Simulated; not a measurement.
**How far is this SnF2 from the hull?**

These are results of DFT PBE, scalar-relativistic, plane waves, PAW, not measurements. All cells share a 420 eV cutoff and Γ-centred k meshes spaced at most about 0.3 Å⁻¹ (2π included). No spin polarisation.

Energies over the elements count from the elements' standard structures at the same level (F₂ as a molecule), with no fitted energy shifts. The references include grey tin.

All energies are static (0 K, no zero-point motion).

The competitors are the elements and 4 reference phases of this chemical system (from databases or known types: Sn3F8, SnF2, SnF3, SnF4), relaxed at the same level; other known phases may be missing.

The candidate was reached from: ICl2 type (P4_2/mnm).

```cif
data_structure
_symmetry_space_group_name_H-M 'P 1'
_symmetry_Int_Tables_number 1
_cell_length_a 5.5610
_cell_length_b 5.5610
_cell_length_c 3.8543
_cell_angle_alpha 90.000
_cell_angle_beta 90.000
_cell_angle_gamma 90.000
_cell_volume 119.19
loop_
_atom_site_label
_atom_site_type_symbol
_atom_site_fract_x
_atom_site_fract_y
_atom_site_fract_z
_atom_site_occupancy
Sn1 Sn 0.00000 0.00000 0.00000 1
Sn2 Sn 0.50000 0.50000 0.50000 1
F1 F 0.30623 0.30623 0.00000 1
F2 F 0.69378 0.69378 0.00000 1
F3 F 0.19378 0.80622 0.50000 1
F4 F 0.80622 0.19378 0.50000 1
```

Problem. Is it stable, and against what?

Solution. Not the lowest form: another structure of the same formula lies lower. Its formation energy is -2.178 eV/atom. The lowest competing phase at this composition is this:

```csv
phase,space group,source,share of atoms,ΔE_f (eV/atom)
SnF2,P2_12_12_1 (No. 19),Materials Project,1.0000,-2.265
```

The candidate lies 87 meV/atom above this phase. The candidate matches no cell in the subsets of the Crystallography Open Database and the Materials Project at hand. Checks: imaginary modes on a 1×1×2 q mesh (to 152i cm⁻¹). So it is a saddle point, neither stable nor metastable. It has the rutile type.
